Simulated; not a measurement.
Total density of states per atom from plane-wave PAW r²SCAN, in 0.25 eV bins, energy from the valence-band maximum:

```
E (eV) | states/eV/atom
    -7.86 |  0.00
    -7.61 | # 0.05
    -7.36 | ##### 0.24
    -7.11 | ######## 0.40
    -6.86 | ############## 0.72
    -6.61 | ############### 0.78
    -6.36 | ################ 0.85
    -6.11 | ############# 0.67
    -5.86 | ############### 0.80
    -5.61 | ###################### 1.12
    -5.36 | #################### 1.02
    -5.11 | ########################## 1.36
    -4.86 | ########################### 1.40
    -4.61 | ########################## 1.33
    -4.36 | ############################# 1.51
    -4.11 | #################### 1.06
    -3.86 | ##################### 1.10
    -3.61 | ######################### 1.29
    -3.36 | ############################## 1.54
    -3.11 | ############################## 1.56
    -2.86 | ###################### 1.12
    -2.61 | ################# 0.87
    -2.36 | ############## 0.70
    -2.11 | ################## 0.95
    -1.86 | ###################### 1.14
    -1.61 | ######### 0.45
    -1.36 | ########### 0.57
    -1.11 | ######## 0.40
    -0.86 |  0.00
    -0.61 | # 0.07
    -0.36 | ########### 0.55
    -0.11 | ####### 0.38
     0.14 |  0.00
     0.39 |  0.00
     0.64 |  0.00
     0.89 |  0.02
     1.14 | ### 0.14
     1.39 | ##### 0.27
     1.64 | ####### 0.35
     1.89 | ########### 0.58
     2.14 | ######## 0.43
     2.39 | ########## 0.53
     2.64 | ################ 0.81
     2.89 | ########################### 1.40
     3.14 | ############ 0.61
     3.39 | ######### 0.48
     3.64 | ##### 0.27
     3.89 | ################ 0.82
     4.14 | ######### 0.45
     4.39 | ########### 0.57
     4.64 | ### 0.17
     4.89 | # 0.05
     5.14 | # 0.03
     5.39 | # 0.03
     5.64 |  0.02
```

Problem. Which compound is it?
(A) SrAg2, Imma (Sr on 4e, Ag on 8h)
(B) LiNbO3, R-3 (Li on 6c, Nb on 6c, O on 18f)
(C) MnAgO2, P-1 (Mn on 1h, Ag on 1c, O on 2i)
(D) MnAl, CsCl type

Solution. C, MnAgO2, P-1 (Mn on 1h, Ag on 1c, O on 2i). Top 1 eV of the valence band: Mn 3d 50 %, O 2p 37 %, Ag 4d 5 %. Bottom 1 eV of the conduction band: Mn 3d 44 %, O 2p 27 %, Ag 5s 13 %, O 2s 6 %, Ag 4d 5 %. Projections are on Löwdin-orthogonalised atomic valence shells; empty p or d shells of many metals are not among them.

The workflow started from a Materials Project entry (that database holds measured and hypothetical structures alike); the Crystallography Open Database copy checked does not list it. Whether it is the stable phase at ambient conditions was not checked. The cell was C2/m when the spin orders were compared; relaxed with the antiferromagnetic order it is P-1, still within 0.08 Å of C2/m. Symmetry was held in the r²SCAN relaxation, as lowered by the spin order; its stability against distortions is not shown here. The final state is antiferromagnetic, chosen from 4 collinear starts compared on coarse meshes (ties went to the first, and starts can fall back to one state), not a proven ground state. Other orbital occupations within this spin state were not tried. No Hubbard U is applied. Scalar-relativistic: spin–orbit coupling is off unless named, which matters more the heavier the elements.

Potentials: the later of the program's two PAW sets.
